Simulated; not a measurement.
Is this K₃F₂ structure stable?

It was reached by relaxing an invented guess, and it needn't be the stable form of this composition.

These are results of DFT PBE, scalar-relativistic, plane waves, PAW, not measurements. The final run on the 5-atom cell used 420 eV, a Γ-centred 12×12×4 mesh, 0.10 eV smearing and no spin polarisation.

```cif
data_structure
_symmetry_space_group_name_H-M 'P-3m1'
_symmetry_Int_Tables_number 164
_cell_length_a 3.9630
_cell_length_b 3.9630
_cell_length_c 10.2121
_cell_angle_alpha 90.000
_cell_angle_beta 90.000
_cell_angle_gamma 120.000
_cell_volume 138.90
loop_
_atom_site_label
_atom_site_type_symbol
_atom_site_symmetry_multiplicity
_atom_site_Wyckoff_symbol
_atom_site_fract_x
_atom_site_fract_y
_atom_site_fract_z
_atom_site_occupancy
K1 K 2 d 0.33333 0.66667 0.69831 1
K2 K 1 a 0.00000 0.00000 0.00000 1
F1 F 2 d 0.33333 0.66667 0.15068 1
```

Formation energies are uncorrected and refer to the elements' standard structures at the same level (F₂ as a molecule).

**Question.** These tests were run: energy against the elements; phonons on a 2×2×1 q mesh. What do they show?

**Answer.**

```tsv
test	result
energy against the elements	−2.11 eV/atom
phonons on a 2×2×1 q mesh	no imaginary mode on the mesh
```

It fails none of these tests. Whether a mixture of other phases lies lower isn't tested here.

An odd number of electrons in the primitive cell allows no gap without spin; a larger cell or a magnetic state could open one. The run for the phonons used a 12×12×4 k mesh and Fermi–Dirac smearing of 0.15 eV.

Wall time of the runs, where recorded: PBE single point (3 runs, 5 atoms), 2.3 to 11 s each; PBE cell relaxation (2 runs, 5 atoms), 42 to 46 s each; PBE phonon run, 9.3 min. They ran on one thread of AMD EPYC 7B13 (Zen 3). Launch command: `dft run input.yaml --threads 1 --pin off --max-ram 2560MiB --backend cpu --events-out ev --progress --plain --runs-dir out`. This isn't a like-for-like benchmark. The hosts were shared, and the program was a development build.
